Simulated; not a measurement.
GaAs (zinc blende, space group No. 216) at seven volumes, r²SCAN (plane waves, PAW), scaled uniformly. One row is withheld.

```
V (Å³/atom)  P (GPa)  gap on the k-mesh (eV)
-----------  -------  ----------------------
20.683          8.49                    1.57
21.365             ?                       ?
22.047          2.38                    1.22
22.729          0.01                    0.97
23.411         -1.99                    0.73
24.093         -3.69                    0.51
24.775         -5.11                    0.30
```

Task: Fit the shown pressures and predict the withheld one.

Result: P = (3/2)B₀(x^(7/2) − x^(5/2))[1 + (3/4)(B′ − 4)(x − 1)] with x = (V₀/V)^(2/3). Least squares on the six rows gives V₀ = 22.732 Å³/atom, B₀ = 72.3 GPa, B′ = 4.58. At V = 21.365, x = 1.0422 and P = 5.17 GPa. The run itself gave 5.18 GPa.

Task: Do the same for the gap.

Result: A parabola in y = ln(V/V₀) gives E_g = 0.97 + (-7.3)y + (-9)y² eV; at y = -0.0620 that is 1.39 eV. The run gave 1.48 eV, so one smooth curve does not hold; the edges may move to other bands or points.

Space group F-43m (zinc blende). The cell was relaxed with r²SCAN under the symmetry of its start. Scalar-relativistic: spin–orbit coupling is off unless named, which matters more the heavier the elements.

Potentials: the earlier of the program's two PAW sets. The files were generated under PBE; for other functionals the program regenerates the frozen cores, and for LDA and PBEsol the local potential too.
